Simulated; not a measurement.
GdMg3 in space group Fm-3m (No. 225; Gd on 4a, Mg on 4b, Mg on 8c) at seven volumes, r²SCAN in a plane-wave PAW code, scaled uniformly. One row is withheld.

```json
[
 {"V (Å³/atom)": "22.449", "P (GPa)": "4.63"},
 {"V (Å³/atom)": "23.190", "P (GPa)": "2.87"},
 {"V (Å³/atom)": "23.930", "P (GPa)": "1.33"},
 {"V (Å³/atom)": "24.670", "P (GPa)": "0.00"},
 {"V (Å³/atom)": "25.410", "P (GPa)": "-1.17"},
 {"V (Å³/atom)": "26.150", "P (GPa)": "?"},
 {"V (Å³/atom)": "26.890", "P (GPa)": "-3.05"}
]
```

Problem. Fit the shown pressures and predict the withheld one.

Solution. P = (3/2)B₀(x^(7/2) − x^(5/2))[1 + (3/4)(B′ − 4)(x − 1)] with x = (V₀/V)^(2/3). Least squares on the six rows gives V₀ = 24.668 Å³/atom, B₀ = 41.4 GPa, B′ = 3.63. At V = 26.150, x = 0.9619 and P = -2.17 GPa. The run itself gave -2.18 GPa.

The workflow started from an entry of the Crystallography Open Database (COD). Its standing as an ambient phase is unchecked. The cell was relaxed with r²SCAN under the symmetry of its start; its stability against distortions is not shown here. Spin order of the final state: ferromagnetic, the only order run, not a proven ground state. The cell computed holds one magnetic atom, so no antiferromagnetic order was within reach. The 4f shell is in the valence, and the state reached may lie above the lowest one. Other orbital occupations within this spin state were not tried. No Hubbard U is applied. Spin–orbit coupling is left out wherever it is not named.

Potentials: the later of the program's two PAW sets.
